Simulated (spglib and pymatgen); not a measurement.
Consider the following.

```xyz
6
Lattice="5.2440 0.0000 0.0000 0.0000 6.2428 0.0000 0.0000 0.0000 3.8745" Properties=species:S:1:pos:R:3 pbc="T T T"
Fe     0.0000     0.0000     0.0000
Fe     2.6220     3.1214     1.9372
Te     1.1764     2.2648     0.0000
Te     4.0677     3.9780     0.0000
Te     3.7984     0.8566     1.9372
Te     1.4456     5.3862     1.9372
```

### Question
Determine the space group and list the independent atoms.

### Answer
Orthorhombic, point group mmm, Pearson symbol oP6; the primitive cell holds 6 atoms. Sites, in one of the equivalent choices of origin:

Space group Pnnm (No. 58); a = 5.2440 Å, b = 6.2428 Å, c = 3.8745 Å, α = 90.00°, β = 90.00°, γ = 90.00°

```
atom  site  symmetry       x       y       z
----  ----  --------  ------  ------  ------
Fe      2a     ..2/m  0.0000  0.0000  0.0000
Te      4g       ..m  0.2243  0.3628  0.0000
```

Structure: Materials Project mp-19880, relaxed with DFT. By spglib and pymatgen, symprec 0.01 Å.
